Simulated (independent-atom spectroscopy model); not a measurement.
**X-ray reflectivity of Si₃N₄ / ZrO₂ / AlN / Si**

Simulated: specular X-ray reflectivity by Parratt recursion with Névot-Croce roughness and Henke factors; no beam divergence or background; θ is the grazing angle of incidence, not 2θ. Photon energy 17479.3 eV; layers from the top.

| layer | density (g/cm³) | thickness (nm) | roughness of its top (nm) |
| --- | --- | --- | --- |
| Si₃N₄ | 3.12 | 20.7 | 0.46 |
| ZrO₂ | 5.11 | 2.6 | 0.13 |
| AlN | 3.03 | 3.76 | 0.76 |
| Si | 2.33 | substrate | 0.8 |

(θ (°), log₁₀ R): (0.070, 0.00), (0.090, 0.00), (0.110, -0.03), (0.130, -0.55), (0.150, -1.18), (0.170, -1.11), (0.190, -2.11), (0.210, -2.23), (0.230, -1.82), (0.250, -2.10), (0.270, -3.08), (0.290, -3.01), (0.310, -2.54), (0.330, -2.59), (0.350, -3.09), (0.370, -4.46), (0.390, -3.17), (0.410, -2.93), (0.430, -3.18), (0.450, -4.27), (0.470, -3.90), (0.490, -3.36), (0.510, -3.42), (0.530, -4.03), (0.550, -5.15), (0.570, -3.98), (0.590, -3.84), (0.610, -4.10), (0.630, -4.75), (0.650, -4.93), (0.670, -4.48), (0.690, -4.35), (0.710, -4.49), (0.730, -4.97), (0.750, -5.52), (0.770, -4.85), (0.790, -4.63), (0.810, -4.77), (0.830, -5.41), (0.850, -5.95), (0.870, -5.09), (0.890, -4.90), (0.910, -5.09), (0.930, -5.84), (0.950, -6.22), (0.970, -5.31), (0.990, -5.15), (1.010, -5.37), (1.030, -6.28), (1.050, -6.19)

The reflectivity stays below one half from 0.13° on. Away from its ends the grid shows 11 minima deeper than 0.02 in log₁₀ R, and log₁₀ R is -6.2 at 1.05°. Above the critical angle this step would barely resolve the fastest fringes.
